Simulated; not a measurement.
Nb:
```yaml
crystal:
  lattice:
    - [2.34688, 1.35497, 0.91814]
    - [-2.34688, 1.35497, 0.91814]
    - [0.00000, -2.70994, 0.91814]
  atoms:
    - { symbol: Nb, position: [0.00000, 0.00000, 0.00000] }
```

Relaxed with PBEsol. Special points in fractions of this cell's reciprocal vectors: Γ (0.000, 0.000, 0.000); L (0.500, 0.000, 0.000); T (0.500, -0.500, 0.500); P0 (0.243, -0.757, 0.243); P2 (0.243, 0.243, 0.243); F (0.500, -0.500, 0.000).

**Question.** List the band energies nearest the Fermi level at these points for plane-wave PAW PBEsol.

**Answer.** In eV from the Fermi level; about four levels below and three above (degenerate sets whole), none deeper than 8.9 eV; … stands for higher levels left out; points with the same levels are listed once.

```csv
k,below,above
Γ,-5.98 -0.07,0.53 0.53 …
L,-3.87 -1.69,2.66 3.27 …
T,-3.91 -3.91,5.56 5.56 …
P0,-1.28 -1.28 -0.73,…
F,-3.84 -1.83,2.21 3.60 …
```

Space group R-3m (nearly bcc (W type)). The cell lies within 0.15 Å of space group Im-3m (bcc (W type)), but is a hypothetical, trigonally distorted one: niobium itself is bcc. The distortion splits levels that are degenerate in bcc, such as the threefold d set at Γ (here -0.07 and twice 0.53 eV). The PBEsol relaxation kept the symmetry of its start. The run is not spin-polarised. Spin–orbit coupling is left out wherever it is not named.

Potentials: the earlier of the program's two PAW sets. The files were generated under PBE; for other functionals the program regenerates the frozen cores, and for LDA and PBEsol the local potential too.
